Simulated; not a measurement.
GeS in space group P4_2/mmc (No. 131; Ge on 2c, S on 2e) at seven volumes, PBE (plane waves, PAW), shape and atoms relaxed at each. One row is withheld.

```
V (Å³/atom)  P (GPa)
-----------  -------
20.435          3.86
21.109          2.21
21.782          0.99
22.456          0.00
23.130         -0.78
23.804         -1.31
24.477             ?
```

**Question.** Fit the shown pressures and predict the withheld one.

**Answer.** P = (3/2)B₀(x^(7/2) − x^(5/2))[1 + (3/4)(B′ − 4)(x − 1)] with x = (V₀/V)^(2/3). Least squares on the six rows gives V₀ = 22.449 Å³/atom, B₀ = 28.5 GPa, B′ = 7.93. At V = 24.477, x = 0.9440 and P = -1.73 GPa. The run itself gave -1.92 GPa.

A made-up cell: these elements were put on the sites of a structure type; neither database checked (COD, Materials Project) lists it. COD files the formula under space group No. 62, so this cell is another polymorph or a model. Its standing as an ambient phase is unchecked. Symmetry was held in the PBE relaxation; whether a distortion lowers the energy is not shown.

Potentials: the later of the program's two PAW sets.
